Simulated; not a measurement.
Given:

TaW3:
```
TaW3
1.0
    4.04225     0.00000     0.00000
    0.00000     4.04225     0.00000
    0.00000     0.00000     4.04225
W Ta
3 1
Direct
  0.00000   0.50000   0.50000
  0.50000   0.50000   0.00000
  0.50000   0.00000   0.50000
  0.00000   0.00000   0.00000
```

This is the PBEsol-relaxed structure.

Question: All from plane-wave PAW PBEsol, unless another level is named. Give the density of states at the Fermi level.

Answer: 1.4 states/eV per atom (mean over ±0.08 eV).

Question: Predict the formation energy from the elements (no fitted shifts).

Answer: 0.47 eV/atom.

Space group Pm-3m (Cu3Au type). The cell is a constructed one: a structure type filled with these elements; neither database checked (COD, Materials Project) lists it. Whether it is the stable phase at ambient conditions was not checked. The cell was relaxed with PBEsol under the symmetry of its start. At this level the phase is mechanically unstable. The run is not spin-polarised. The references are the lowest solids computed at this level, not always the standard phases. Spin–orbit coupling is left out wherever it is not named.

Potentials: the earlier of the program's two PAW sets. The files were generated under PBE; for other functionals the program regenerates the frozen cores, and for LDA and PBEsol the local potential too.
